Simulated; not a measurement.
Ti$_{2}$COS:
```xyz
5
Lattice="3.0997 0.0000 0.0000 -1.5498 2.6844 0.0000 0.0000 0.0000 36.0000" Properties=species:S:1:pos:R:3 pbc="T T F"
O      0.0000     0.0000    15.5322
Ti     0.0000     1.7896    16.3834
C      1.5498     0.8948    17.7040
Ti     0.0000     0.0000    18.8967
S      0.0000     1.7896    20.4678
```
The layer is periodic in x and y and isolated along z.

Relaxed with r²SCAN+D4.

All from r²SCAN+D4 in a plane-wave PAW code, unless another level is named. Give the electronic character.

metallic.

Give the work function.

6.03 from the upper, 5.35 eV from the lower vacuum level.

Space group P3m1 (Janus MXene-type). The layer was typed in or built on a layer type; whether it exists free-standing was not checked. The cell was relaxed with r²SCAN+D4 under the symmetry of its start; its stability against distortions is not shown here. The run is not spin-polarised. Without spin polarisation and U, an open-shell compound can come out a false metal.

Potentials: the later of the program's two PAW sets.
